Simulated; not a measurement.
TaTe in space group Cmcm (No. 63; Te on 4c, Ta on 4c), PBE in a plane-wave PAW code, all energies at zero smearing, with the estimated change up to a 700 eV cutoff added, with one set of potentials and settings (totals compare only within such a set). Cell of 4 atoms (2 Te, 2 Ta): -33823.987 eV.

```json
[
 {"element": "Te", "reference phase": "P3_221, 3 atoms in the cell", "E (eV/atom)": "-6979.9590"},
 {"element": "Ta", "reference phase": "Im-3m, 1 atoms in the cell", "E (eV/atom)": "-9932.2522"}
]
```

Formation energy per atom, worked out: (-33823.987 − 2×(-6979.9590) − 2×(-9932.2522))/4 = 0.109 eV/atom (11 kJ per mol of atoms), at 0 K, without zero-point energy or fitted corrections.

The start of the workflow was typed in or built on a structure type; neither database checked (COD, Materials Project) lists it. Whether it is the stable phase at ambient conditions was not checked. The cell was relaxed with PBE under the symmetry of its start; whether a distortion lowers the energy is not shown. No spin polarisation was allowed. The references are the lowest solids computed at this level, not always the standard phases. Spin–orbit coupling is left out wherever it is not named.

Potentials: the later of the program's two PAW sets.
